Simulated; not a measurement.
A decomposition energy, worked out: PtWSe4

These are results of DFT PBE, scalar-relativistic, plane waves, PAW, not measurements. Settings: cutoff 420 eV, Γ-centred meshes spaced at most about 0.3 Å⁻¹, and about 0.25 Å⁻¹ or finer for metals (2π included), Gaussian smearing. No spin polarisation.

Energies over the elements count from the elements' standard structures at the same level, with no fitted energy shifts.

Temperature and zero-point effects are left out. No dispersion correction is applied, so the spacing and binding between layers, chains or molecules are poorly described (PtWSe4 I-42m, PtSe2 P-3m1, WSe2 P6_3/mmc). These runs have no spin–orbit coupling, which can matter for Pt and W. The reference form of Se is held partly by dispersion forces, which this level lacks.

A trial structure of PtWSe4 (reached from: AgClO4 type (I-42m); relaxed: space group I-42m (No. 121), a = 5.446 Å, c = 12.198 Å) has a formation energy of -0.017 eV/atom. At its composition the lowest mixture among the elements and 9 reference phases computed alike (others may be missing) consists of these:

```csv
phase,source,ΔE_f (eV/atom)
PtSe2 (P-3m1),Materials Project,-0.398
WSe2 (P6_3/mmc),COD,-0.561
```

Q: Write the balanced decomposition and find its energy per atom, per formula unit and per mole of formula units.

A: Balancing Pt, W and Se gives PtWSe4 → PtSe2 + WSe2. The left side holds 6 atoms, and the products take 3/6 (PtSe2) and 3/6 (WSe2) of them. The mixture therefore lies at 3/6 × (-0.398) + 3/6 × (-0.561) = -0.480 eV/atom. The reaction energy is -0.480 − (-0.017) = -0.463 eV/atom. Times 6 atoms that is -2.778 eV per PtWSe4, and times 96.485 it is -268 kJ per mole of PtWSe4. Decomposition is downhill, so the trial structure is unstable against this mixture.
